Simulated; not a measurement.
A run. Input:

Input:
```yaml
crystal:
  lattice:
    - [0.0, 2.675218, 2.675218]
    - [2.675218, 0.0, 2.675218]
    - [2.675218, 2.675218, 0.0]
  atoms:
    - { symbol: P, position: [0.75, 0.75, 0.75] }
    - { symbol: Al, position: [0.0, 0.0, 0.0] }
kpoints:
  mp_grid: { grid: [8, 8, 8] }
basis: { xc_grid: 2 }
hamiltonian:
  xc: pbesol
  pseudopotentials: { kind: paw }
scf:
  occupations: { method: gaussian, width: 0.05 }
relax:
  f_tol: 0.02
  max_steps: 150
  cell: {}
output: { eigenvalues: true }
```

Output (shortened):

```
Pseudopotential: P, paw, valence charge 5
Pseudopotential: Al, paw, valence charge 3
Functional definition: PBEsol
Crystal: 2 atoms, lattice volume = 38.292 Å³
Basis set: ecut = 420 eV, 725 PW (Γ), exchange–correlation on 54×54×54 points (8 copies of the dense FFT grid, shifted against one another)
Bands: 8, of which v1, the nominal top of the filled ones, is band 4 counted from 1 (3 counted from 0)
Symmetry: 24 space group operations
Space group: F-43m (ITA 216), of the structure as read, at distance tolerance 3.4e-5 Å
k-points: 29 of 512 (time reversal used)
SCF iter   1: F=—  HF=-1265.684914 eV  |F-HF|=—  |Δ(HF+E_count)|=         —  Δρ=3.40e-3  dr2=7.49e-3  ethr=1.77e-3  ⟨swp⟩=6.2  Hψ=2189  notcnv=0
preconditioner: auto → none
SCF iter   2: F=—  HF=-1265.682844 eV  |F-HF|=—  |Δ(HF+E_count)|=   2.07e-3  Δρ=9.87e-4  dr2=3.58e-4  ethr=9.36e-5  ⟨swp⟩=2.8  Hψ=618  notcnv=0
SCF iter   3: F=—  HF=-1265.682871 eV  |F-HF|=—  |Δ(HF+E_count)|=   2.72e-5  Δρ=3.66e-4  dr2=4.16e-5  ethr=4.48e-6  ⟨swp⟩=1.6  Hψ=255  notcnv=0
SCF iter   4: F=—  HF=-1265.682883 eV  |F-HF|=—  |Δ(HF+E_count)|=   1.15e-5  Δρ=4.41e-5  dr2=4.00e-7  ethr=5.20e-7  ⟨swp⟩=2.3  Hψ=332  notcnv=0
iter 5 did not close the SCF: its close was put off for the readings that it lacked (scf_convergence_deferred on its scf_iter line)
SCF iter   5: F=-1265.682883 eV  HF=-1265.682883 eV  |F-HF|=1.71e-9  |Δ(HF+E_count)|=   2.87e-7  Δρ=3.18e-6  dr2=2.47e-9  ethr=5.00e-9  ⟨swp⟩=2.4  Hψ=334  notcnv=0
SCF iter   6: F=-1265.682883 eV  HF=-1265.682883 eV  |F-HF|=2.50e-12  |Δ(HF+E_count)|=   3.10e-9  Δρ=3.24e-7  dr2=1.99e-11  ethr=3.09e-11  ⟨swp⟩=3.2  Hψ=1290  notcnv=0
SCF 1 converged in 6 iterations: F = -1265.682883 eV  dr2 = 1.99e-11
relax step   1: F+E_penalty+E_count = -1265.68288314 eV  Δ(F+E_penalty+E_count) = +0.000e0 eV  max|allowed force component| = 1.804e-16 eV/Å  Δτ_max = 0.0000 Å  P = +6.634 GPa  Ω = 38.292 Å³  (6 SCF iters, dr2 threshold 1.00e-7 eV, accepted)
Crystal: 2 atoms, lattice volume = 40.129 Å³
Basis set: ecut = 420 eV, 749 PW (Γ), exchange–correlation on 54×54×54 points (8 copies of the dense FFT grid, shifted against one another)
iter 1 solved again at ethr=6.20e-5 eV; its pass at ethr=3.10e-3 eV (dr2=4.96e-3 eV) is discarded
SCF iter   1: F=—  HF=-1265.731273 eV  |F-HF|=—  |Δ(HF+E_count)|=         —  Δρ=2.70e-3  dr2=4.84e-3  ethr=6.20e-5  ⟨swp⟩=1.7  Hψ=2391  notcnv=0
preconditioner: auto → none
SCF iter   2: F=—  HF=-1265.729654 eV  |F-HF|=—  |Δ(HF+E_count)|=   1.62e-3  Δρ=9.25e-4  dr2=3.80e-4  ethr=6.05e-5  ⟨swp⟩=2.3  Hψ=353  notcnv=0
SCF iter   3: F=—  HF=-1265.729538 eV  |F-HF|=—  |Δ(HF+E_count)|=   1.15e-4  Δρ=2.46e-4  dr2=3.02e-5  ethr=4.75e-6  ⟨swp⟩=2.0  Hψ=317  notcnv=0
SCF iter   4: F=—  HF=-1265.729526 eV  |F-HF|=—  |Δ(HF+E_count)|=   1.22e-5  Δρ=5.33e-5  dr2=8.09e-7  ethr=3.78e-7  ⟨swp⟩=2.2  Hψ=352  notcnv=0
SCF iter   5: F=-1265.729526 eV  HF=-1265.729526 eV  |F-HF|=1.24e-9  |Δ(HF+E_count)|=   2.26e-7  Δρ=2.66e-6  dr2=3.54e-9  ethr=2.50e-9  ⟨swp⟩=6.9  Hψ=1368  notcnv=0
SCF 2 converged in 5 iterations: F = -1265.729526 eV  dr2 = 3.54e-9
relax step   2: F+E_penalty+E_count = -1265.72952649 eV  Δ(F+E_penalty+E_count) = -4.664e-2 eV  max|allowed force component| = 4.163e-17 eV/Å  Δτ_max = 0.0000 Å  P = +1.761 GPa  Ω = 40.129 Å³  energy of the carried Pulay correction = -4.390e-4 eV  (5 SCF …
Crystal: 2 atoms, lattice volume = 40.837 Å³
Basis set: ecut = 420 eV, 821 PW (Γ), exchange–correlation on 54×54×54 points (8 copies of the dense FFT grid, shifted against one another)
iter 1 solved again at ethr=8.06e-6 eV; its pass at ethr=3.10e-3 eV (dr2=6.45e-4 eV) is discarded
SCF iter   1: F=—  HF=-1265.733790 eV  |F-HF|=—  |Δ(HF+E_count)|=         —  Δρ=9.71e-4  dr2=6.42e-4  ethr=8.06e-6  ⟨swp⟩=2.2  Hψ=2277  notcnv=0
preconditioner: auto → none
SCF iter   2: F=—  HF=-1265.733581 eV  |F-HF|=—  |Δ(HF+E_count)|=   2.10e-4  Δρ=3.38e-4  dr2=5.13e-5  ethr=8.03e-6  ⟨swp⟩=2.2  Hψ=350  notcnv=0
SCF iter   3: F=—  HF=-1265.733554 eV  |F-HF|=—  |Δ(HF+E_count)|=   2.65e-5  Δρ=9.12e-5  dr2=4.36e-6  ethr=6.41e-7  ⟨swp⟩=2.1  Hψ=314  notcnv=0
SCF iter   4: F=-1265.733554 eV  HF=-1265.733554 eV  |F-HF|=2.06e-8  |Δ(HF+E_count)|=   6.65e-7  Δρ=1.93e-5  dr2=1.09e-7  ethr=2.50e-9  ⟨swp⟩=5.0  Hψ=1473  notcnv=0
SCF 3 converged in 4 iterations: F = -1265.733554 eV  dr2 = 1.09e-7
relax step   3: F+E_penalty+E_count = -1265.73355361 eV  Δ(F+E_penalty+E_count) = -4.027e-3 eV  max|allowed force component| = 3.238e-17 eV/Å  Δτ_max = 0.0000 Å  P = +0.159 GPa  Ω = 40.837 Å³  energy of the carried Pulay correction = -6.028e-4 eV  (4 SCF …
Crystal: 2 atoms, lattice volume = 40.909 Å³
iter 1 solved again at ethr=7.84e-8 eV; its pass at ethr=3.10e-3 eV (dr2=6.28e-6 eV) is discarded
SCF iter   1: F=—  HF=-1265.733588 eV  |F-HF|=—  |Δ(HF+E_count)|=         —  Δρ=9.66e-5  dr2=6.35e-6  ethr=7.84e-8  ⟨swp⟩=2.2  Hψ=2161  notcnv=0
preconditioner: auto → none
SCF iter   2: F=—  HF=-1265.733574 eV  |F-HF|=—  |Δ(HF+E_count)|=   1.39e-5  Δρ=3.85e-5  dr2=6.24e-7  ethr=7.84e-8  ⟨swp⟩=2.1  Hψ=345  notcnv=0
SCF iter   3: F=-1265.733574 eV  HF=-1265.733574 eV  |F-HF|=1.14e-8  |Δ(HF+E_count)|=   1.06e-7  Δρ=1.07e-5  dr2=6.18e-8  ethr=7.89e-10  ⟨swp⟩=6.4  Hψ=1284  notcnv=0
SCF 4 converged in 3 iterations: F = -1265.733574 eV  dr2 = 6.18e-8
relax step   4: F+E_penalty+E_count = -1265.73357385 eV  Δ(F+E_penalty+E_count) = -2.025e-5 eV  max|allowed force component| = 5.089e-17 eV/Å  Δτ_max = 0.0000 Å  P = +0.005 GPa  Ω = 40.909 Å³  energy of the carried Pulay correction = -6.191e-4 eV  (3 SCF …
Crystal: 2 atoms, lattice volume = 40.909 Å³
iter 1 solved again at ethr=1.22e-7 eV; its pass at ethr=3.10e-3 eV (dr2=9.79e-6 eV) is discarded
SCF iter   1: F=—  HF=-1265.734478 eV  |F-HF|=—  |Δ(HF+E_count)|=         —  Δρ=6.34e-5  dr2=2.40e-7  ethr=1.22e-7  ⟨swp⟩=3.3  Hψ=2945  notcnv=0
preconditioner: auto → none
SCF iter   2: F=—  HF=-1265.734468 eV  |F-HF|=—  |Δ(HF+E_count)|=   1.07e-5  Δρ=3.25e-5  dr2=5.17e-8  ethr=3.00e-9  ⟨swp⟩=2.4  Hψ=342  notcnv=0
SCF iter   3: F=—  HF=-1265.734468 eV  |F-HF|=—  |Δ(HF+E_count)|=   3.85e-7  Δρ=7.20e-6  dr2=4.73e-9  ethr=6.46e-10  ⟨swp⟩=2.4  Hψ=362  notcnv=0
SCF iter   4: F=-1265.734468 eV  HF=-1265.734468 eV  |F-HF|=1.77e-11  |Δ(HF+E_count)|=   1.93e-8  Δρ=2.76e-7  dr2=1.29e-11  ethr=1.00e-12  ⟨swp⟩=7.2  Hψ=1634  notcnv=0
SCF 5 converged in 4 iterations: F = -1265.734468 eV  dr2 = 1.29e-11
relax step   5: F+E_penalty+E_count = -1265.73446812 eV  Δ(F+E_penalty+E_count) = -8.943e-4 eV  max|allowed force component| = 3.238e-17 eV/Å  Δτ_max = 0.0000 Å  P = +0.042 GPa  Ω = 40.909 Å³  stress off target by 4.17e-2 GPa  SCF on the basis re-selected at …
basis re-selected at this cell: Δ(F+E_penalty+E_count) = -8.943e-4 eV, ΔP = +0.036 GPa vs the last step
the relaxation is at rest under the 24 symmetry operations that the run kept from its start: a minimum is not shown …
SCF converged after 4 iterations
Stability not checked: this state was not tested for a lower state beside it, because too few of the mixer's solves of this state at the end of the SCF gave a …
Free energy (F): -1265.734468 eV
Harris-Foulkes:  -1265.734468 eV  (|F-HF|=1.77e-11)
Internal energy: -1265.734468 eV  (E = F + TS)
E sigma→0 (E₀):  -1265.734468 eV
Fermi energy:    5.667064 eV
--- Per-component energies (eV) ---
  E_band       = 3.931692
  E_kinetic    = 93.514572
  E_local      = -82.448675  (includes V_loc(G=0)·N_el)
  E_nonlocal   = 44.861919
  E_hartree    = 24.687010
  E_xc         = -100.482269
  E_vxc        = -89.938991  (∫ρ·V_xc dr)
  E_paw        = -1009.068441  (= ΣΔE_a)
  E_vpaw       = -11.431164  (= ΣTr[D̂ρ^β])
  E_aug_tail   = 0.000001  (compensation charges beyond the density's cutoff)
  E_ewald      = -236.863820
  E_core_change = 0.065235  (= ΣΔE_core)
  E_smearing   =  0.000000  (= −TS)
  E_closure    = 0.000000  (closes the sum)
  Σ components = -1265.734468   (vs F -1265.734468, Δ=0.00e0)
  [band-id]    e_kinetic+e_local+e_nonlocal+2·e_hartree+e_vxc+e_vpaw+e_augmentation_tail = 3.931683   (vs E_band 3.931692, Δ=-8.94e-6)
--- Forces (eV/Å), atoms counted from 1 ---
  atom   1  P      0.00000000     0.00000000     0.00000000
  atom   2  Al     0.00000000     0.00000000     0.00000000
  max |Σ_I F_I| component: 1.85e-17 eV/Å
--- Stress (GPa, compression-positive) ---
        0.041679       0.000000       0.000000
        0.000000       0.041679       0.000000
        0.000000       0.000000       0.041679
  P = ⅓ Tr σ = 0.0417 GPa (0.417 kbar)
--- Band table (eV; the first three rows and the last of 29) ---
  k-point 0: bands = ["-6.5504", "4.9413", "4.9413", "4.9413", "8.0940", "9.4381", "9.4381", "9.4381"]
  k-point 1: bands = ["-6.3780", "3.7020", "4.7926", "4.7926", "8.5362", "9.7207", "9.7207", "9.9376"]
  k-point 2: bands = ["-5.8926", "1.7465", "4.4980", "4.4980", "8.1634", "10.0200", "10.0200", "11.7433"]
  k-point 28: bands = ["-4.1542", "0.0186", "1.7417", "2.0997", "9.1544", "10.8135", "10.9677", "11.2129"]
--- Relaxed structure (4 steps of the walk, 4 accepted, 1 SCFs on fresh bases) ---
  F+E_penalty+E_count = -1265.73446812 eV   max|allowed force component| = 3.238e-17 eV/Å   (the final SCF, on the basis selected at the relaxed cell)
  cell:  # Å, volume = 40.9088 Å³
    - [0.0, 2.73482144056179, 2.73482144056179]
    - [2.73482144056179, 0.0, 2.73482144056179]
    - [2.73482144056179, 2.73482144056179, 0.0]
  atoms:
    - { symbol: P, position: [0.75, 0.75, 0.75] }
    - { symbol: Al, position: [0.0, 0.0, 0.0] }
```

Cost: roughly 6 core-seconds on shared cores.

The cell was relaxed with PBEsol under the symmetry of its start.

Potentials: the later of the program's two PAW sets.

The program is a plane-wave DFT code.
